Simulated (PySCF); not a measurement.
A molecule has these computed properties:

| Property | Value |
|---|---|
| mean static polarisability (CAM-B3LYP/def2-TZVPD, PySCF; gas phase, geometry PBE0-D3(BJ)/def2-TZVP) | 31.0 bohr³ |
| dipole moment (CAM-B3LYP/def2-TZVPD, PySCF; gas phase, geometry PBE0-D3(BJ)/def2-TZVP) | 6.90 D |
| orbital gap (PBE/def2-TZVPD, PySCF; gas phase, geometry PBE0-D3(BJ)/def2-TZVP) | 4.60 eV |
| mean static polarisability (PBE/def2-TZVPD, PySCF; gas phase, geometry PBE0-D3(BJ)/def2-TZVP) | 35.3 bohr³ |
| dipole moment (PBE/def2-TZVPD, PySCF; gas phase, geometry PBE0-D3(BJ)/def2-TZVP) | 6.48 D |
| highest occupied level (CAM-B3LYP/def2-TZVPD, PySCF; gas phase, geometry PBE0-D3(BJ)/def2-TZVP) | -9.75 eV |
| dipole moment (ωB97X/def2-TZVPD, PySCF; gas phase, geometry B3LYP-D3(BJ)/def2-TZVP) | 7.00 D |
| orbital gap (CAM-B3LYP/def2-TZVPD, PySCF; gas phase, geometry PBE0-D3(BJ)/def2-TZVP) | 8.80 eV |
| orbital gap (ωB97X/def2-TZVPD, PySCF; gas phase, geometry B3LYP-D3(BJ)/def2-TZVP) | 10.73 eV |

Q: To which candidate do these values belong?
A) FIn (SMILES [F][In])
B) BaCl (SMILES [Cl][Ba], multiplicity 2)
C) BaF2 (SMILES [F][Ba][F])
D) BaF (SMILES [F][Ba], multiplicity 2)

A: C, BaF2 (SMILES [F][Ba][F]). The others differ: FIn (SMILES [F][In]) has dipole moment 3.41 D (ωB97X/def2-TZVPD, PySCF) and dipole moment 3.38 D (CAM-B3LYP/def2-TZVPD, PySCF; gas phase, geometry r2SCAN-D4/def2-TZVP); BaCl (SMILES [Cl][Ba], multiplicity 2) has mean static polarisability 263 bohr³ (PBE/def2-TZVPD, PySCF; gas phase, geometry PBE0-D3(BJ)/def2-TZVPD) and dipole moment 4.87 D (PBE/def2-TZVPD, PySCF; gas phase, geometry PBE0-D3(BJ)/def2-TZVPD); BaF (SMILES [F][Ba], multiplicity 2) has mean static polarisability 262 bohr³ (PBE/def2-TZVPD, PySCF; gas phase, geometry B3LYP-D3(BJ)/def2-TZVPD) and dipole moment 2.77 D (ωB97X/def2-TZVPD, PySCF; gas phase, geometry B3LYP-D3(BJ)/def2-TZVPD).
